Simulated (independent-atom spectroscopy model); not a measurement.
**X-ray fluorescence of RbSr₂Nb₃O₁₀**

Material: RbSr₂Nb₃O₁₀, density 5.015 g/cm³ (from a cell in the Crystallography Open Database). Calculated with the Sherman equation for a thick sample under monochromatic light: primary fluorescence only, ideal detector. Only a fixed set of main lines is modelled (Kα, Kβ; from Sc Lℓ, Lη, Lα, Lβ1-4,6,15, Lγ1-3; from Gd Mα and Mβ, which are rough), and Siegbahn partners within 80 eV are merged at their weighted mean. Lines under 1 keV or 0.3 % are left out.

Conditions: 59.54 keV photons, incidence 30°, take-off 60° from the surface.

```
energy (keV)  assignment  relative intensity  depth (μm)
      13.375    Rb Kα1,2                38.7          57
      14.142    Sr Kα1,2               100.0          64
      14.958    Rb Kβ1,3                 7.7          73
      15.185      Rb Kβ2                0.91          75
      15.832    Sr Kβ1,3                13.1          53
      16.085      Sr Kβ2                 1.7          55
      16.521      Nb Kα2                38.4          34
      16.615      Nb Kα1                74.4          34
      18.617    Nb Kβ1,3                24.4          44
      18.952      Nb Kβ2                 3.7          46
```

The depth is the 1/e sampling depth of each line in this geometry.

No peak is listed for O: its lines are not excited, lie outside the range or fall under the cut.
